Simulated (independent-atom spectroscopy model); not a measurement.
Calculated thin-foil intensities (RBEB ionisation, xraylib yields and rates) for an ideal detector. Only a fixed set of main lines is modelled (Kα, Kβ; from Sc Lℓ, Lη, Lα, Lβ1-4,6,15, Lγ1-3; from Gd Mα and Mβ, which are rough), and Siegbahn partners within 80 eV are merged at their weighted mean. Lines under 0.5 % are left out. Conditions: 80 keV beam, spectrum up to 20 keV.

Problem. Which composition gives this spectrum?

```tsv
energy (keV)	relative intensity
0.556	6.6
0.568	1.9
0.637	49.7
0.648	15.4
0.720	3.0
1.204	4.5
1.245	1.7
1.379	100.0
1.419	42.7
1.482	2.1
1.490	5.8
1.542	0.78
1.694	51.2
1.752	21.9
1.823	3.0
5.895	66.8
6.490	8.9
11.208	58.3
12.494	8.7
13.375	23.5
14.958	3.7
```

In this model the signal per atom, relative to the largest, is 0.871 for the peak at 5.895, 0.977 for the peak at 1.379, 1.00 for the peak at 1.694.

A. RbMnSe₂
B. Rb₂Mn₃Se₄
C. Rb₂Mn₂Se₅
D. Rb₂MnSe₂

Solution. B. Assignments: 0.556 Mn Lℓ, 0.568 Mn Lη, 0.637 Mn Lα1,2, 0.648 Mn Lβ1, 0.720 Mn Lβ3,4, 1.204 Se Lℓ, 1.245 Se Lη, 1.379 Se Lα1,2, 1.419 Se Lβ1, 1.482 Rb Lℓ, 1.490 Se Lβ3,4, 1.542 Rb Lη, 1.694 Rb Lα1,2, 1.752 Rb Lβ1, 1.823 Rb Lβ3,4, 5.895 Mn Kα1,2, 6.490 Mn Kβ1,3, 11.208 Se Kα1,2, 12.494 Se Kβ1,3, 13.375 Rb Kα1,2, 14.958 Rb Kβ1,3. Intensity over signal per atom gives Mn 66.8/0.871 ≈ 77, Se 100.0/0.977 ≈ 100, Rb 51.2/1.00 ≈ 51, in the ratio 3 : 4 : 2.
